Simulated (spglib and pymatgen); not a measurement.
Space group Pbca (No. 61); a = 5.1503 Å, b = 5.6180 Å, c = 5.7375 Å, α = β = γ = 90.00°

```csv
atom,site,symmetry,x,y,z
Ag,4a,-1,0.0000,0.0000,0.0000
F,8c,1,0.1841,0.1949,0.3713
```

The cell is strained by -2 % along [010]; perpendicular directions and fractional coordinates are kept.

Give the symmetry of the changed crystal and its independent sites.

Orthorhombic, point group mmm (order 8, from 8), Pearson symbol oP12. (No energy is implied.) Sites in one of the equivalent settings:

Space group Pbca (No. 61); a = 5.1503 Å, b = 5.5057 Å, c = 5.7375 Å, α = β = γ = 90.00°

```tsv
atom	site	symmetry	x	y	z
Ag	4a	-1	0.0000	0.0000	0.0000
F	8c	1	0.1841	0.1949	0.3713
```

The structure is the DFT-relaxed one (GGA, GGA+U or r2SCAN) of Materials Project entry mp-2284. Analysis: spglib and pymatgen, 0.01 Å.
